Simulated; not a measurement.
TiO$_{2}$ (rutile, P4_2/mnm) at seven volumes, plane-wave PAW PBE, shape and atoms relaxed at each. One row is withheld.

```json
[
 {"V (Å³/atom)": "9.692", "P (GPa)": "24.36", "gap on the k-mesh (eV)": "1.96"},
 {"V (Å³/atom)": "10.011", "P (GPa)": "?", "gap on the k-mesh (eV)": "?"},
 {"V (Å³/atom)": "10.331", "P (GPa)": "6.72", "gap on the k-mesh (eV)": "1.88"},
 {"V (Å³/atom)": "10.650", "P (GPa)": "0.01", "gap on the k-mesh (eV)": "1.86"},
 {"V (Å³/atom)": "10.970", "P (GPa)": "-5.48", "gap on the k-mesh (eV)": "1.86"},
 {"V (Å³/atom)": "11.289", "P (GPa)": "-9.89", "gap on the k-mesh (eV)": "1.88"},
 {"V (Å³/atom)": "11.609", "P (GPa)": "-13.30", "gap on the k-mesh (eV)": "1.93"}
]
```

### Question
Fit the shown pressures and predict the withheld one.

### Answer
P = (3/2)B₀(x^(7/2) − x^(5/2))[1 + (3/4)(B′ − 4)(x − 1)] with x = (V₀/V)^(2/3). Least squares on the six rows gives V₀ = 10.651 Å³/atom, B₀ = 198 GPa, B′ = 5.63. At V = 10.011, x = 1.0422 and P = 14.61 GPa. The run itself gave 14.77 GPa.

### Question
Do the same for the gap.

### Answer
A parabola in y = ln(V/V₀) gives E_g = 1.86 + (-0.1)y + (10)y² eV; at y = -0.0620 that is 1.91 eV. The run gave 1.91 eV.

Symmetry was held in the PBE relaxation. At this level the phase is dynamically unstable (imaginary phonons). The run is not spin-polarised.

Potentials: the later of the program's two PAW sets.
